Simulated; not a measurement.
FeBiO$_{3}$:
```
CELL_PARAMETERS angstrom
      0.00000     5.29386     0.00000
      5.28431     0.00000     0.00000
     -2.40525    -2.64693    -4.69139
ATOMIC_POSITIONS crystal
  Bi 0.02847 0.05421 0.50771
  Fe 0.73343 0.22499 0.93518
  O  0.96833 0.39194 0.32999
  O  0.41115 0.91362 0.82057
  O  0.89718 0.90774 0.80155
  Bi 0.47924 0.55421 0.50771
  Fe 0.20174 0.72499 0.93518
  O  0.36166 0.89194 0.32999
  O  0.90437 0.40774 0.80155
  O  0.40942 0.41362 0.82057
```
The run is spin-polarised; directions of the spins, atom by atom: 0 ↑ 0 0 0 0 ↓ 0 0 0.

Relaxed with PBEsol. Special points in fractions of this cell's reciprocal vectors: Γ (0.000, 0.000, 0.000); X (0.500, 0.000, 0.000); Y (0.000, 0.500, 0.000); Z (0.000, 0.000, 0.500); R2 (-0.500, -0.500, 0.500); T2 (0.000, -0.500, 0.500); U2 (-0.500, 0.000, 0.500); V2 (0.500, -0.500, 0.000).

**Question.** List the band energies nearest the valence-band maximum at these points for PBEsol (plane waves, PAW).

**Answer.** In eV from the valence-band maximum; about four levels below and three above (degenerate sets whole), none deeper than 8.9 eV; only spin up is listed. Spin down has the same levels at Γ, Y, Z and T2, while X swaps its levels with U2, and R2 with V2, since the glide plane that links the two Fe sites also reverses their spins.

```json
[
 {"k": "Γ ↑", "below": "-1.63 -1.49 -0.35 -0.01", "above": "0.92 1.21 1.26"},
 {"k": "X ↑", "below": "-1.58 -1.10 -0.53 -0.42", "above": "0.80 1.11 1.65"},
 {"k": "Y ↑", "below": "-1.62 -1.27 -0.47 -0.39", "above": "0.82 1.08 1.66"},
 {"k": "Z ↑", "below": "-1.48 -1.39 -1.20 0.00", "above": "0.63 0.98 1.29"},
 {"k": "R2 ↑", "below": "-1.32 -0.95 -0.79 -0.19", "above": "1.07 1.35 1.37"},
 {"k": "T2 ↑", "below": "-1.50 -1.17 -0.78 -0.43", "above": "0.83 1.31 1.72"},
 {"k": "U2 ↑", "below": "-1.58 -1.19 -0.70 -0.39", "above": "0.85 1.33 1.64"},
 {"k": "V2 ↑", "below": "-1.16 -1.00 -0.91 -0.27", "above": "1.07 1.29 1.37"}
]
```

Space group Cc. The start of the workflow was typed in or built on a structure type; neither database checked (COD, Materials Project) lists it. It is not the phase usual at ambient conditions (space group No. 161). Symmetry was held in the PBEsol relaxation, as lowered by the spin order; its stability against distortions is not shown here. The final state is antiferromagnetic, chosen from 3 collinear starts compared on coarse meshes (ties went to the first, and starts can fall back to one state), not a proven ground state. No Hubbard U is applied. Point labels and valley counts follow the cell and symmetry of the run, lower than the named group. Scalar-relativistic: spin–orbit coupling is off unless named, which matters more the heavier the elements.

Potentials: the later of the program's two PAW sets.
